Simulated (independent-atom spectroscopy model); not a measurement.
**X-ray reflectivity of Ag / SiO₂**

Simulated: specular X-ray reflectivity by Parratt recursion with Névot-Croce roughness and Henke factors; no beam divergence or background; θ is the grazing angle of incidence, not 2θ. Photon energy 6930.3 eV; layers from the top.

| layer | density (g/cm³) | thickness (nm) | roughness of its top (nm) |
| --- | --- | --- | --- |
| Ag | 10.12 | 34 | 0.6 |
| SiO₂ | 2.2 | substrate | 0.66 |

```tsv
θ (°)	log₁₀ R
0.08	-0.02
0.11	-0.02
0.14	-0.03
0.17	-0.04
0.2	-0.05
0.23	-0.05
0.26	-0.06
0.29	-0.07
0.32	-0.09
0.35	-0.10
0.38	-0.12
0.41	-0.15
0.44	-0.18
0.47	-0.25
0.5	-0.41
0.53	-0.65
0.56	-0.86
0.59	-1.15
0.62	-1.12
0.65	-1.36
0.68	-1.69
0.71	-1.50
0.74	-1.57
0.77	-2.00
0.8	-2.08
0.83	-1.83
0.86	-1.93
0.89	-2.39
0.92	-2.49
0.95	-2.17
0.98	-2.19
1.01	-2.58
1.04	-2.97
1.07	-2.56
1.1	-2.43
1.13	-2.66
1.16	-3.23
1.19	-3.07
1.22	-2.74
1.25	-2.78
1.28	-3.17
1.31	-3.64
1.34	-3.18
1.37	-2.99
1.4	-3.14
1.43	-3.67
1.46	-3.82
1.49	-3.36
1.52	-3.27
1.55	-3.52
1.58	-4.12
1.61	-3.95
1.64	-3.58
1.67	-3.57
1.7	-3.89
1.73	-4.50
1.76	-4.11
1.79	-3.82
1.82	-3.87
1.85	-4.26
```

The reflectivity stays below one half from 0.5° on. Away from its ends the grid shows 10 minima deeper than 0.02 in log₁₀ R, and log₁₀ R is -4.3 at 1.85°.
